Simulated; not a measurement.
# V: a form to analyse

A model phase of V is cubic.

Simulated powder pattern, Cu Kα, λ = 1.54184 Å (kinematic, ideal powder, no thermal factors, no anomalous dispersion; the 18 strongest lines at most, above 1 %, up to 2θ = 90°):

```csv
2θ (°),I/Imax (%)
28.27,100
47.00,67
55.75,38
68.65,9.5
75.83,14
87.36,19
```

### Question
Index the lines and give the lattice centring and cell parameters.

### Answer
With 1/d² = (h² + k² + l²)/a², the values of sin²θ stand in the ratios 3 : 8 : 11 : 16 : 19 : 24. Centring F, a = b = c = 5.4684 Å, α = β = γ = 90.00°. Lines: 28.27° (111), 47.00° (220), 55.75° (311), 68.65° (400), 75.83° (331), 87.36° (422). The structure behind the pattern has space group Fd-3m, origin choice 1 (No. 227); the lines alone need not fix it.

Cell and atoms are relaxed ones (PBE, magnetic, in a state not proven the lowest, no dispersion term). The cell is a decorated prototype, which may or may not be a known phase. Analysis: spglib and pymatgen, 0.01 Å.
